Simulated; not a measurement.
### Question
Each is relaxed and computed with an electronic-structure code at the r²SCAN level (PAW). Which is the only one with a gap?
(A) LiPS3, C2/m (Pearson symbol mS20)
(B) NbP2, C2/m (Nb on 4i, P on 4i, P on 4i)
(C) Tc2P3, C2/m (Pearson symbol mS20)
(D) VP2, C2/m (V on 4i, P on 4i, P on 4i)

### Answer
A, LiPS3, C2/m (Pearson symbol mS20). LiPS3: gap 2.12 eV (indirect); NbP2: metal; Tc2P3: metal; VP2: metal. Standing as an ambient phase not checked: LiPS3, C2/m (Pearson symbol mS20); NbP2, C2/m (Nb on 4i, P on 4i, P on 4i); Tc2P3, C2/m (Pearson symbol mS20); VP2, C2/m (V on 4i, P on 4i, P on 4i). All cells were relaxed under the symmetry of their starts (and spin orders); stability against distortions was not tested throughout. Rows with no word on spin ran without spin polarisation. Scalar-relativistic: spin–orbit coupling is off unless named, which matters more the heavier the elements.

Potentials: the later of the program's two PAW sets.
